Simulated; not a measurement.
GaN:
```xyz
2
Lattice="0.0000 2.1098 2.1098 2.1098 0.0000 2.1098 2.1098 2.1098 0.0000" Properties=species:S:1:pos:R:3 pbc="T T T"
Ga     0.0000     0.0000     0.0000
N      2.1098     2.1098     2.1098
```

DFT-PBEsol with PAW potentials gives a gap of 0.54 eV without spin–orbit coupling, maximum on the K–Γ line, 53 % of the way from K, minimum at X.

Problem. What happens when spin–orbit coupling is switched on?

Solution. The gap stays essentially unchanged, to 0.54 eV; maximum on the K–Γ line, 53 % of the way from K, minimum at X.

Problem. Give the electron effective mass with spin–orbit coupling.

Solution. 0.18, 0.18, 0.47 mₑ (principal values).

Problem. Give the hole effective mass with spin–orbit coupling.

Solution. 0.28, 1.1, 4.3 mₑ (principal values).

Space group Fm-3m (rock salt). This is a known high-pressure phase of the composition, computed here at zero pressure and temperature. The PBEsol relaxation kept the symmetry of its start; phonons on a q-mesh show no instability.

Potentials: the later of the program's two PAW sets.
